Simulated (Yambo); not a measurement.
Yambo run on a free-standing GaS monolayer (symmetry P-6m2, slab cell 18.2 Å high). The wavefunctions are PBE (stringent potentials; pw.x of Quantum ESPRESSO, ONCV potentials, no spin-orbit coupling) ones on a 6×6×1 mesh (27 occupied bands); a = 3.570 Å, b = 3.570 Å, c = 18.200 Å, α = 90.00°, β = 90.00°, γ = 120.00°.

Yambo input:

```
rim_cut
gw0
dyson
el_el_corr
HF_and_locXC
ppa
em1d
rim_w
RandQpts= 1000000
RandGvec= 2 Ry
CUTGeo= "slab z"
EXXRLvcs= 114 Ry
VXCRLvcs= 456 Ry
Chimod= "HARTREE"
% BndsRnXp
 9 | 111 |
%
NGsBlkXp= 8 Ry
% LongDrXp
 1.0 | 1.0 | 0.0 |
%
RandGvecW= 1000 mRy
PPAPntXp= 27.2114 eV
% GbndRnge
 1 | 111 |
%
GTermKind= "BG"
DysSolver= "n"
ExtendOut
% QPkrange
 1 | 1 | 27 | 28 |
 2 | 2 | 27 | 27 |
 4 | 4 | 28 | 28 |
%
```

k points by index: 1 = Γ, 2 = (0, 0.167), 4 = M.

Table of the .qp output:

```
#    K-point    Band    Eo [eV]    E [eV]    E-Eo [eV]    Vxc [eV]    Vnlxc [eV]    Sc|Eo [eV]    Sc|E [eV]    dSc/dw|Eo [eV]    Re(Z)    Im(Z)
#
    1    27    -0.106507    -0.984753    -0.878247    -12.33817    -14.77619    1.306866    1.559774    -7.834332    0.776447    -0.002343
    1    28    2.726728    3.651283    0.924555    -12.37207    -8.152798    -3.051068    -3.294722    -7.169575    0.791461    -0.002177
    2    27    0.000000    -0.850695    -0.850695    -12.63501    -15.03355    1.302653    1.547841    -7.841190    0.776295    -0.002309
    4    28    2.552045    3.196500    0.644455    -10.96866    -7.238828    -2.919037    -3.085376    -7.021278    0.794889    -0.002195
```
(The two width columns are left out.) Convergence of these settings isn't established.

Geometry relaxed with PBEsol.
